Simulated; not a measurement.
Sn:
```xyz
6
Lattice="6.4997 0.0000 0.0000 0.0000 6.4997 0.0000 0.0000 0.0000 33.0000" Properties=species:S:1:pos:R:3 pbc="T T F"
Sn     3.2499     3.2499    18.1926
Sn     3.2499     3.2499    14.8074
Sn     1.4733     5.0264    16.5000
Sn     1.4733     1.4733    16.5000
Sn     5.0264     5.0264    16.5000
Sn     5.0264     1.4733    16.5000
```
Free-standing layer in the xy plane with vacuum along z and no interaction between images.

Relaxed with PBE. Special points in fractions of this cell's reciprocal vectors: M (0.500, 0.500, 0.000); Γ (0.000, 0.000, 0.000); X (0.000, 0.500, 0.000).

### Question
List the band energies nearest the Fermi level at these points for PBE with spin–orbit coupling in a plane-wave PAW code.

### Answer
In eV from the Fermi level; about four levels below and three above (degenerate sets whole), none deeper than 8.9 eV; points with the same levels are listed once.

| k | below | above |
|---|---|---|
| M | -0.73 -0.73 -0.47 -0.47 | 0.02 0.02 0.05 0.05 |
| Γ | -1.20 -1.20 -0.73 -0.73 | 1.19 1.19 1.62 1.62 |
| X | -0.95 -0.95 -0.90 -0.90 | 0.23 0.23 0.50 0.50 |

Space group P4/mmm. The layer was typed in or built on a layer type; whether it exists free-standing was not checked. The cell was relaxed with PBE under the symmetry of its start; its stability against distortions is not shown here.

Potentials: the later of the program's two PAW sets.
